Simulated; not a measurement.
Data:

TiCo:
```
CELL_PARAMETERS angstrom
      2.98560     0.00000     0.00000
      0.00000     2.98560     0.00000
      0.00000     0.00000     2.98560
ATOMIC_POSITIONS crystal
  Ti 0.00000 0.00000 0.00000
  Co 0.50000 0.50000 0.50000
```
The run is spin-polarised.

This is the PBE-relaxed structure.

Question: All from PBE in a plane-wave PAW code, unless another level is named. Give the magnetic order.

Answer: ferromagnetic.

Space group Pm-3m (CsCl type). Symmetry was held in the PBE relaxation. Spin order of the final state: ferromagnetic, chosen from 3 collinear starts compared on coarse meshes (ties went to the first, and starts can fall back to one state), not a proven ground state.

Potentials: the later of the program's two PAW sets.
